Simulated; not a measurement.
An input:

Input:
```yaml
crystal:
  lattice:
    - [3.3429816055, 0.0, 0.0]
    - [-1.6714908028, 2.8951069948, 0.0]
    - [0.0, 0.0, 16.6343124075]
  atoms:
    - { symbol: Sc, position: [0.0, 0.0, 0.5005758023] }
    - { symbol: Sc, position: [0.0, 0.0, 0.0005758023] }
    - { symbol: Al, position: [0.6666666667, 0.3333333333, 0.8719120428] }
    - { symbol: Al, position: [0.3333333333, 0.6666666667, 0.3719120428] }
    - { symbol: Al, position: [0.3333333333, 0.6666666667, 0.1292372307] }
    - { symbol: Al, position: [0.6666666667, 0.3333333333, 0.6292372307] }
    - { symbol: Al, position: [0.6666666667, 0.3333333333, 0.250610578] }
    - { symbol: Al, position: [0.3333333333, 0.6666666667, 0.750610578] }
    - { symbol: C, position: [0.6666666667, 0.3333333333, 0.7505693781] }
    - { symbol: C, position: [0.3333333333, 0.6666666667, 0.2505693781] }
    - { symbol: C, position: [0.3333333333, 0.6666666667, 0.9146971461] }
    - { symbol: C, position: [0.6666666667, 0.3333333333, 0.4146971461] }
    - { symbol: C, position: [0.3333333333, 0.6666666667, 0.5864078221] }
    - { symbol: C, position: [0.6666666667, 0.3333333333, 0.0864078221] }
kpoints:
  mp_grid: { grid: [14, 14, 3] }
basis: { xc_grid: 2 }
hamiltonian:
  xc: pbesol
  pseudopotentials: { kind: paw }
scf:
  occupations: { method: gaussian, width: 0.05 }
relax:
  f_tol: 0.002
  max_steps: 60
  cell: { stress_tol: 0.03 }
output: { eigenvalues: true }
```

**Question.** How many symmetry operations and irreducible k-points will the run report?

**Answer.** 12 operations, 48 of 588 k-points.

**Question.** With a cutoff of 420 eV, how many plane waves at Γ?

**Answer.** 3187.

It took about 80 core-seconds (a rough figure) on shared server cores.

Space group of the cell as run: P6_3mc, which gives the 12 operations; the atoms lie very close to the higher symmetry P6_3/mmc. The first step of the workflow began from a Materials Project structure, measured or hypothetical; the Crystallography Open Database files this formula in space group No. 194, but the cells were not matched. Whether it is the stable phase at ambient conditions was not checked. The PBEsol relaxation kept the symmetry of its start; its stability against distortions is not shown here. The run is not spin-polarised.

Potentials: the later of the program's two PAW sets.

The program is a plane-wave DFT code.
